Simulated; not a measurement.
Input file for the program:

Input:
```yaml
crystal:
  lattice:
    - [2.8315981894, 0.0, 0.0]
    - [-1.4157990947, 2.4522359653, 0.0]
    - [0.0, 0.0, 27.5351945733]
  atoms:
    - { symbol: Al, position: [0.6666666667, 0.3333333333, 0.6661746056] }
    - { symbol: Al, position: [0.0, 0.0, 0.75] }
    - { symbol: Al, position: [0.6666666667, 0.3333333333, 0.8338253944] }
    - { symbol: Al, position: [0.3333333333, 0.6666666667, 0.9169757257] }
    - { symbol: Al, position: [0.0, 0.0, 0.0] }
    - { symbol: Al, position: [0.6666666667, 0.3333333333, 0.0830242743] }
    - { symbol: Al, position: [0.3333333333, 0.6666666667, 0.1661746056] }
    - { symbol: Al, position: [0.0, 0.0, 0.25] }
    - { symbol: Al, position: [0.3333333333, 0.6666666667, 0.3338253944] }
    - { symbol: Al, position: [0.6666666667, 0.3333333333, 0.4169757257] }
    - { symbol: Al, position: [0.0, 0.0, 0.5] }
    - { symbol: Al, position: [0.3333333333, 0.6666666667, 0.5830242743] }
kpoints:
  mp_grid: { grid: [17, 17, 2] }
hamiltonian:
  xc: r2scan
  pseudopotentials: { kind: paw }
scf:
  occupations: { method: gaussian, width: 0.1 }
relax:
  f_tol: 0.002
  max_steps: 60
  cell: { stress_tol: 0.015 }
output: { eigenvalues: true }
```

Output (shortened):

```
Pseudopotential: Al, paw, valence charge 3
Functional definition: r2SCAN
Crystal: 12 atoms, lattice volume = 191.197 Å³
Basis set: ecut = 500 eV, 4829 PW (Γ), exchange–correlation on 96×96×864 points (64 copies of the dense FFT grid, shifted against one another)
Bands: 30, of which v1, the nominal top of the filled ones, is band 18 counted from 1 (17 counted from 0)
Symmetry: 24 space group operations
Space group: P63/mmc (ITA 194), of the structure as read, at distance tolerance 5.8e-5 Å
k-points: 66 of 578
SCF iter   1: F=—  HF=-6484.816688 eV  |F-HF|=—  |Δ(HF+E_count)|=         —  Δρ=3.30e-3  dr2=2.62e-2  dr2_τ=5.88e-2  ethr=1.77e-3  ⟨swp⟩=7.8  Hψ=11199  notcnv=0  defer=18
preconditioner: auto → Kerker (q_TF=auto, 2.066 Å⁻¹)
SCF iter   2: F=—  HF=-6484.906549 eV  |F-HF|=—  |Δ(HF+E_count)|=   8.99e-2  Δρ=2.86e-3  dr2=1.80e-2  dr2_τ=4.88e-5  ethr=7.29e-5  ⟨swp⟩=2.0  Hψ=4106  notcnv=0  defer=382
SCF iter   3: F=—  HF=-6484.903094 eV  |F-HF|=—  |Δ(HF+E_count)|=   3.45e-3  Δρ=3.08e-4  dr2=1.12e-4  dr2_τ=1.81e-5  ethr=5.01e-5  ⟨swp⟩=1.0  Hψ=1598  notcnv=0  defer=382
SCF iter   4: F=—  HF=-6484.903437 eV  |F-HF|=—  |Δ(HF+E_count)|=   3.42e-4  Δρ=2.03e-4  dr2=8.80e-5  dr2_τ=1.58e-6  ethr=3.10e-7  ⟨swp⟩=2.0  Hψ=2789  notcnv=0  defer=382
SCF iter   5: F=—  HF=-6484.903422 eV  |F-HF|=—  |Δ(HF+E_count)|=   1.50e-5  Δρ=1.33e-5  dr2=2.83e-7  dr2_τ=5.47e-9  ethr=2.45e-7  ⟨swp⟩=2.0  Hψ=2788  notcnv=0  defer=382
SCF iter   6: F=-6484.903422 eV  HF=-6484.903422 eV  |F-HF|=9.84e-9  |Δ(HF+E_count)|=   8.32e-8  Δρ=2.39e-6  dr2=1.21e-8  dr2_τ=1.11e-10  ethr=2.78e-10  ⟨swp⟩=11.4  Hψ=9756  notcnv=0
SCF 1 converged in 6 iterations: F = -6484.903422 eV  dr2 = 1.21e-8
relax step   1: F+E_penalty+E_count = -6484.90342174 eV  Δ(F+E_penalty+E_count) = +0.000e0 eV  max|allowed force component| = 6.500e-3 eV/Å  Δτ_max = 0.0000 Å  P = +0.036 GPa  Ω = 191.197 Å³  (6 SCF iters, dr2 threshold 1.00e-7 eV, accepted)
Crystal: 12 atoms, lattice volume = 191.244 Å³
iter 1 solved again at ethr=3.90e-6 eV; its pass at ethr=3.10e-3 eV (dr2=1.40e-3 eV) is discarded
SCF iter   1: F=—  HF=-6484.906645 eV  |F-HF|=—  |Δ(HF+E_count)|=         —  Δρ=4.98e-4  dr2=1.34e-3  dr2_τ=9.44e-6  ethr=3.90e-6  ⟨swp⟩=2.7  Hψ=10985  notcnv=0  defer=4
preconditioner: auto → Kerker (q_TF=auto, 2.065 Å⁻¹)
SCF iter   2: F=—  HF=-6484.906554 eV  |F-HF|=—  |Δ(HF+E_count)|=   9.02e-5  Δρ=3.17e-4  dr2=4.63e-4  dr2_τ=9.12e-8  ethr=3.73e-6  ⟨swp⟩=1.0  Hψ=1992  notcnv=0
SCF iter   3: F=—  HF=-6484.906485 eV  |F-HF|=—  |Δ(HF+E_count)|=   6.96e-5  Δρ=1.68e-5  dr2=3.95e-6  dr2_τ=3.05e-9  ethr=1.29e-6  ⟨swp⟩=1.1  Hψ=2019  notcnv=0
SCF iter   4: F=-6484.906485 eV  HF=-6484.906485 eV  |F-HF|=3.63e-8  |Δ(HF+E_count)|=   8.64e-8  Δρ=5.56e-6  dr2=8.12e-8  dr2_τ=2.98e-10  ethr=3.33e-9  ⟨swp⟩=7.6  Hψ=8969  notcnv=0
SCF 2 converged in 4 iterations: F = -6484.906485 eV  dr2 = 8.12e-8
relax step   2: F+E_penalty+E_count = -6484.90648477 eV  Δ(F+E_penalty+E_count) = -3.063e-3 eV  max|allowed force component| = 9.412e-4 eV/Å  Δτ_max = 0.0017 Å  P = +0.017 GPa  Ω = 191.244 Å³  energy of the carried Pulay correction = -9.882e-7 eV  (4 SCF …
Crystal: 12 atoms, lattice volume = 191.284 Å³
iter 1 solved again at ethr=3.35e-8 eV; its pass at ethr=3.10e-3 eV (dr2=1.20e-5 eV) is discarded
SCF iter   1: F=—  HF=-6484.906600 eV  |F-HF|=—  |Δ(HF+E_count)|=         —  Δρ=6.24e-5  dr2=1.14e-5  dr2_τ=2.21e-7  ethr=3.35e-8  ⟨swp⟩=2.3  Hψ=10778  notcnv=0
preconditioner: auto → Kerker (q_TF=auto, 2.065 Å⁻¹)
SCF iter   2: F=—  HF=-6484.906599 eV  |F-HF|=—  |Δ(HF+E_count)|=   9.79e-7  Δρ=4.01e-5  dr2=4.51e-6  dr2_τ=1.58e-9  ethr=3.15e-8  ⟨swp⟩=1.0  Hψ=1980  notcnv=0
SCF iter   3: F=-6484.906598 eV  HF=-6484.906598 eV  |F-HF|=1.56e-8  |Δ(HF+E_count)|=   1.05e-6  Δρ=1.11e-6  dr2=2.16e-8  dr2_τ=8.26e-11  ethr=6.90e-11  ⟨swp⟩=5.1  Hψ=8688  notcnv=0
SCF 3 converged in 3 iterations: F = -6484.906598 eV  dr2 = 2.16e-8
relax step   3: F+E_penalty+E_count = -6484.90659832 eV  Δ(F+E_penalty+E_count) = -1.135e-4 eV  max|allowed force component| = 2.261e-4 eV/Å  Δτ_max = 0.0003 Å  P = -0.005 GPa  Ω = 191.284 Å³  energy of the carried Pulay correction = -1.834e-6 eV  (3 SCF …
Crystal: 12 atoms, lattice volume = 191.264 Å³
iter 1 solved again at ethr=1.92e-8 eV; its pass at ethr=3.10e-3 eV (dr2=6.92e-6 eV) is discarded
SCF iter   1: F=—  HF=-6484.906599 eV  |F-HF|=—  |Δ(HF+E_count)|=         —  Δρ=3.29e-5  dr2=6.67e-6  dr2_τ=5.04e-8  ethr=1.92e-8  ⟨swp⟩=2.5  Hψ=10474  notcnv=0
preconditioner: auto → Kerker (q_TF=auto, 2.065 Å⁻¹)
SCF iter   2: F=—  HF=-6484.906599 eV  |F-HF|=—  |Δ(HF+E_count)|=   4.18e-7  Δρ=2.10e-5  dr2=2.27e-6  dr2_τ=4.57e-10  ethr=1.85e-8  ⟨swp⟩=1.0  Hψ=1980  notcnv=0
SCF iter   3: F=—  HF=-6484.906610 eV  |F-HF|=—  |Δ(HF+E_count)|=   1.13e-5  Δρ=1.17e-6  dr2=1.83e-8  dr2_τ=2.34e-11  ethr=6.30e-9  ⟨swp⟩=1.1  Hψ=2020  notcnv=0
SCF iter   4: F=-6484.906610 eV  HF=-6484.906610 eV  |F-HF|=1.17e-10  |Δ(HF+E_count)|=  9.64e-11  Δρ=3.82e-7  dr2=3.38e-10  dr2_τ=1.64e-12  ethr=1.20e-11  ⟨swp⟩=4.8  Hψ=6260  notcnv=0
SCF 4 converged in 4 iterations: F = -6484.906610 eV  dr2 = 3.38e-10
relax step   4: F+E_penalty+E_count = -6484.90660997 eV  Δ(F+E_penalty+E_count) = -1.166e-5 eV  max|allowed force component| = 2.262e-4 eV/Å  Δτ_max = 0.0001 Å  P = +0.004 GPa  Ω = 191.264 Å³  energy of the carried Pulay correction = -1.412e-6 eV  (4 SCF …
Crystal: 12 atoms, lattice volume = 191.264 Å³
iter 1 solved again at ethr=1.80e-8 eV; its pass at ethr=3.10e-3 eV (dr2=6.46e-6 eV) is discarded
SCF iter   1: F=—  HF=-6484.906599 eV  |F-HF|=—  |Δ(HF+E_count)|=         —  Δρ=5.95e-6  dr2=1.72e-9  dr2_τ=3.53e-10  ethr=1.80e-8  ⟨swp⟩=3.4  Hψ=16193  notcnv=0  defer=5
preconditioner: auto → Kerker (q_TF=auto, 2.065 Å⁻¹)
SCF iter   2: F=—  HF=-6484.906612 eV  |F-HF|=—  |Δ(HF+E_count)|=   1.30e-5  Δρ=3.01e-6  dr2=4.93e-10  dr2_τ=1.06e-9  ethr=4.78e-12  ⟨swp⟩=2.3  Hψ=3289  notcnv=0
SCF iter   3: F=—  HF=-6484.906612 eV  |F-HF|=—  |Δ(HF+E_count)|=   4.65e-8  Δρ=1.37e-7  dr2=1.44e-11  dr2_τ=2.17e-12  ethr=1.37e-12  ⟨swp⟩=2.2  Hψ=3140  notcnv=0
SCF iter   4: F=-6484.906612 eV  HF=-6484.906612 eV  |F-HF|=5.46e-12  |Δ(HF+E_count)|=  8.00e-11  Δρ=3.61e-8  dr2=2.00e-12  dr2_τ=1.25e-13  ethr=1.00e-12  ⟨swp⟩=8.2  Hψ=8188  notcnv=0
SCF 5 converged in 4 iterations: F = -6484.906612 eV  dr2 = 2.00e-12
relax step   5: F+E_penalty+E_count = -6484.90661171 eV  Δ(F+E_penalty+E_count) = -1.734e-6 eV  max|allowed force component| = 2.270e-4 eV/Å  Δτ_max = 0.0000 Å  P = +0.004 GPa  Ω = 191.264 Å³  stress off target by 9.56e-3 GPa  SCF on the basis re-selected at …
basis re-selected at this cell: Δ(F+E_penalty+E_count) = -1.734e-6 eV, ΔP =  0.000 GPa vs the last step
the relaxation is at rest under the 24 symmetry operations that the run kept from its start: a minimum is not shown …
SCF converged after 4 iterations
Stability not checked: this state was not tested for a lower state beside it, because too few of the mixer's solves of this state at the end of the SCF gave a …
Free energy (F): -6484.906612 eV
Harris-Foulkes:  -6484.906612 eV  (|F-HF|=5.46e-12)
Internal energy: -6484.889235 eV  (E = F + TS)
E sigma→0 (E₀):  -6484.897923 eV
Entropy (-TS):   -0.017377 eV (-1.448 meV/atom)
Fermi energy:    8.342803 eV
--- Per-component energies (eV) ---
  E_band       = 126.861867
  E_kinetic    = 282.072013
  E_local      = 129.448424  (includes V_loc(G=0)·N_el)
  E_nonlocal   = 115.453977
  E_hartree    = 1.521199
  E_xc         = -442.893665
  E_vxc        = -376.930793  (∫ρ·V_xc dr)
  E_paw        = -5677.395739  (= ΣΔE_a)
  E_vpaw       = -40.958304  (= ΣTr[D̂ρ^β])
  E_aug_tail   = -0.000009  (compensation charges beyond the density's cutoff)
  E_vtau       = 14.734160  (kinetic-family band-sum trace: ∫τ·v_τ [+ j·A + Jᵃ·Aᵃ] dr)
  E_ewald      = -892.374140
  E_core_change = -0.721297  (= ΣΔE_core)
  E_smearing   = -0.017377  (= −TS)
  E_closure    =  0.000000  (closes the sum)
  Σ components = -6484.906612   (vs F -6484.906612, Δ=0.00e0)
  [band-id]    e_kinetic+e_local+e_nonlocal+2·e_hartree+e_vxc+e_vpaw+e_augmentation_tail+e_vtau = 126.861868   (vs E_band 126.861867, Δ=4.97e-7)
--- Forces (eV/Å), atoms counted from 1 ---
  atom   1  Al     0.00000000     0.00000000     0.00012591
  atom   2  Al     0.00000000     0.00000000     0.00000000
  atom   3  Al     0.00000000     0.00000000    -0.00012591
  atom   4  Al     0.00000000     0.00000000    -0.00022695
  atom   5  Al     0.00000000     0.00000000     0.00000000
  atom   6  Al     0.00000000     0.00000000     0.00022695
  atom   7  Al     0.00000000     0.00000000     0.00012591
  atom   8  Al     0.00000000     0.00000000     0.00000000
  atom   9  Al     0.00000000     0.00000000    -0.00012591
  atom  10  Al     0.00000000     0.00000000    -0.00022695
  atom  11  Al     0.00000000     0.00000000     0.00000000
  atom  12  Al     0.00000000     0.00000000     0.00022695
  max |Σ_I F_I| component: 2.26e-17 eV/Å
--- Stress (GPa, compression-positive) ---
        0.001858       0.000000       0.000000
        0.000000       0.001858       0.000000
        0.000000       0.000000       0.009564
  P = ⅓ Tr σ = 0.0044 GPa (0.044 kbar)
--- Band table (eV; the first three rows and the last of 66) ---
  k-point 0: bands = ["-3.7489", "-3.5585", "-3.5285", "-2.9391", "-2.9209", "-1.9165", "-1.9115", "-0.5066", "-0.5008", "1.2775", "1.2953", "3.1903", "3.7610", "6.0128", "6.0352", "8.8855", "8.8912", "12.0756", "12.0759", "15.5338", "15.5384", "19.1075", …
  k-point 1: bands = ["-3.6978", "-3.6978", "-3.2872", "-3.2872", "-2.4719", "-2.4719", "-1.2575", "-1.2575", "0.3453", "0.3453", "2.3097", "2.3097", "4.7313", "4.7313", "7.4133", "7.4133", "10.4442", "10.4442", "13.7765", "13.7765", "17.3359", "17.3359", …
  k-point 2: bands = ["-3.6581", "-3.4679", "-3.4379", "-2.8489", "-2.8307", "-1.8269", "-1.8219", "-0.4180", "-0.4121", "1.3649", "1.3827", "3.2748", "3.8482", "6.0964", "6.1189", "8.9648", "8.9708", "12.1461", "12.1469", "15.5742", "15.5868", "18.1149", …
  k-point 65: bands = ["4.3056", "4.3056", "4.3096", "4.3096", "4.6196", "4.6196", "4.7071", "4.7071", "5.2751", "5.2751", "5.5837", "5.5837", "5.7318", "5.7318", "6.0944", "6.0944", "6.3893", "6.3893", "6.7846", "6.7846", "6.8563", "6.8563", "7.6912", …
--- Relaxed structure (4 steps of the walk, 4 accepted, 1 SCFs on fresh bases) ---
  F+E_penalty+E_count = -6484.90661171 eV   max|allowed force component| = 2.270e-4 eV/Å   (the final SCF, on the basis selected at the relaxed cell)
  cell:  # Å, volume = 191.2642 Å³
    - [2.8249677510146327, 0.0, 0.0]
    - [-1.4124838755073164, 2.4464938372504643, 0.0]
    - [0.0, 0.0, 27.67426290668109]
  atoms:
    - { symbol: Al, position: [0.6666666666666665, 0.33333333333333337, 0.6662435052031179] }
    - { symbol: Al, position: [0.0, 0.0, 0.75] }
    - { symbol: Al, position: [0.6666666666666665, 0.33333333333333337, 0.8337564947968821] }
    - { symbol: Al, position: [0.33333333333333337, 0.6666666666666667, 0.916919055603893] }
    - { symbol: Al, position: [0.0, 0.0, 0.0] }
    - { symbol: Al, position: [0.6666666666666665, 0.33333333333333337, 0.08308094439610698] }
    - { symbol: Al, position: [0.33333333333333337, 0.6666666666666667, 0.1662435052031179] }
    - { symbol: Al, position: [0.0, 0.0, 0.25] }
    - { symbol: Al, position: [0.33333333333333337, 0.6666666666666667, 0.333756494796882] }
    - { symbol: Al, position: [0.6666666666666665, 0.33333333333333337, 0.4169190556038931] }
    - { symbol: Al, position: [0.0, 0.0, 0.5] }
    - { symbol: Al, position: [0.33333333333333337, 0.6666666666666667, 0.5830809443961071] }
```

Cost: very roughly 2.6 core-minutes on shared cores.

Space group P6_3/mmc. The start of the workflow was typed in or built on a structure type; the Crystallography Open Database copy checked does not list it. It is not the phase usual at ambient conditions (space group No. 225). The cell was relaxed with r²SCAN under the symmetry of its start; its stability against distortions is not shown here.

Potentials: the later of the program's two PAW sets.

The program is a plane-wave DFT code.
